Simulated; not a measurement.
A starting guess for TiNi:

```yaml
crystal:
  lattice:
    - [1.54570, -4.74740, 0.00000]
    - [1.54570, 4.74740, 0.00000]
    - [0.00000, 0.00000, 3.89580]
  atoms:
    - { symbol: Ti, position: [0.86101, 0.13899, 0.75000] }
    - { symbol: Ti, position: [0.13899, 0.86101, 0.25000] }
    - { symbol: Ni, position: [0.58425, 0.41575, 0.75000] }
    - { symbol: Ni, position: [0.41575, 0.58425, 0.25000] }
```

Spin-polarised; directions of the starting spins, atom by atom: 0 0 ↑ ↑.

What pressure and largest force component does plane-wave PAW r²SCAN find here?

-7.0 GPa and 0.17 eV/Å.

Cell and atoms are relaxed under the start's symmetry. What changes?

The volume shrinks by 5.4 % and the energy changes by -30 meV/atom; space group Cmcm. Structure at the end of this first relaxation, on a coarse k-mesh:
```yaml
crystal:
  lattice:
    - [1.45174, -4.68506, 0.00000]
    - [1.45174, 4.68506, 0.00000]
    - [0.00000, 0.00000, 3.97469]
  atoms:
    - { symbol: Ti, position: [0.85783, 0.14217, 0.75000] }
    - { symbol: Ti, position: [0.14217, 0.85783, 0.25000] }
    - { symbol: Ni, position: [0.58528, 0.41472, 0.75000] }
    - { symbol: Ni, position: [0.41472, 0.58528, 0.25000] }
```

The start of the workflow was typed in or built on a structure type; neither database checked (COD, Materials Project) lists it. COD files the formula under space group No. 11, 147. Whether it is the stable phase at ambient conditions was not checked. Symmetry was held in the r²SCAN relaxation; its stability against distortions is not shown here. The workflow began spin-polarised and lost its moments.

Potentials: the later of the program's two PAW sets.
